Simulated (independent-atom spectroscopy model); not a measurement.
X-ray reflectivity of MoSe₂ / La / Si / Pd / SrTiO₃

Simulated: specular X-ray reflectivity by Parratt recursion with Névot-Croce roughness and Henke factors; no beam divergence or background; θ is the grazing angle of incidence, not 2θ. Photon energy 6930.3 eV; layers from the top.

```csv
layer,density (g/cm³),thickness (nm),roughness of its top (nm)
MoSe₂,5.92,18.7,0.63
La,5.9,13.4,0.98
Si,2,1.84,0.41
Pd,11.2,2.12,0.19
SrTiO₃,5.12,substrate,0.71
```

(θ (°), log₁₀ R): (0.080, -0.01), (0.110, -0.02), (0.140, -0.02), (0.170, -0.03), (0.200, -0.03), (0.230, -0.04), (0.260, -0.05), (0.290, -0.06), (0.320, -0.09), (0.350, -0.13), (0.380, -0.27), (0.410, -0.59), (0.440, -1.32), (0.470, -1.15), (0.500, -1.17), (0.530, -1.74), (0.560, -1.65), (0.590, -1.41), (0.620, -1.73), (0.650, -4.39), (0.680, -1.88), (0.710, -1.57), (0.740, -1.78), (0.770, -2.74), (0.800, -2.44), (0.830, -1.89), (0.860, -1.91), (0.890, -2.38), (0.920, -2.72), (0.950, -2.12), (0.980, -1.97), (1.010, -2.15), (1.040, -2.69), (1.070, -2.66), (1.100, -2.28), (1.130, -2.25), (1.160, -2.53), (1.190, -2.93), (1.220, -2.65), (1.250, -2.41)

The reflectivity stays below one half from 0.41° on. Away from its ends the grid shows 7 minima deeper than 0.02 in log₁₀ R, and log₁₀ R is -2.4 at 1.25°.
